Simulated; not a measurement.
Given:

ZrN:
Space group Fm-3m (No. 225); a = b = c = 4.552 Å, α = β = γ = 90.00°

```
atom  site  symmetry       x       y       z
----  ----  --------  ------  ------  ------
N       4a      m-3m  0.0000  0.0000  0.0000
Zr      4b      m-3m  0.5000  0.5000  0.5000
```
(The calculation used a cell of 2 atoms; values per cell refer to that cell.)

This is the PBEsol-relaxed structure.

All from plane-wave PAW PBEsol, unless another level is named. Estimate the electronic character.

metallic (no gap).

What about the density of states at the Fermi level?

0.33 states/eV per atom (mean over ±0.08 eV).

What about the formation energy from the elements (no fitted shifts)?

-1.92 eV/atom.

What about the gap with spin–orbit coupling?

none (metallic).

The PBEsol relaxation kept the symmetry of its start. No spin polarisation was allowed. With an odd number of electrons in the cell and no spin polarisation, the count alone makes it a metal. The references are the lowest solids computed at this level, not always the standard phases (solids in place of the gases). Spin–orbit coupling is left out wherever it is not named.

Potentials: the later of the program's two PAW sets.
